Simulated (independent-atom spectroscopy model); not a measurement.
# X-ray reflectivity of Si₃N₄ / InP

Calculated: specular X-ray reflectivity by Parratt recursion with Névot-Croce roughness and Henke factors; no beam divergence or background; θ is the grazing angle of incidence, not 2θ. Photon energy 8047.8 eV; layers from the top.

```
layer  density (g/cm³)  thickness (nm)  roughness of its top (nm)
Si₃N₄             3.03            19.7                       0.98
  InP             4.81       substrate                       0.54
```

(θ (°), log₁₀ R): (0.100, -0.01), (0.150, -0.01), (0.200, -0.02), (0.250, -0.05), (0.300, -1.10), (0.350, -1.06), (0.400, -2.00), (0.450, -2.51), (0.500, -2.11), (0.550, -2.36), (0.600, -3.22), (0.650, -3.36), (0.700, -2.95), (0.750, -3.11), (0.800, -3.83), (0.850, -4.41), (0.900, -3.70), (0.950, -3.72), (1.000, -4.24), (1.050, -6.23), (1.100, -4.49), (1.150, -4.30), (1.200, -4.61), (1.250, -5.79), (1.300, -5.37), (1.350, -4.91), (1.400, -5.03), (1.450, -5.64), (1.500, -6.16), (1.550, -5.55), (1.600, -5.50), (1.650, -5.82), (1.700, -6.36), (1.750, -6.16), (1.800, -6.00), (1.850, -6.15), (1.900, -6.51), (1.950, -6.63), (2.000, -6.51), (2.050, -6.56), (2.100, -6.77), (2.150, -6.96), (2.200, -6.98), (2.250, -6.99), (2.300, -7.12), (2.350, -7.29), (2.400, -7.38), (2.450, -7.43), (2.500, -7.52), (2.550, -7.65)

The reflectivity stays below one half from 0.3° on. Away from its ends the grid shows 9 minima deeper than 0.02 in log₁₀ R, and log₁₀ R is -7.7 at 2.55°.
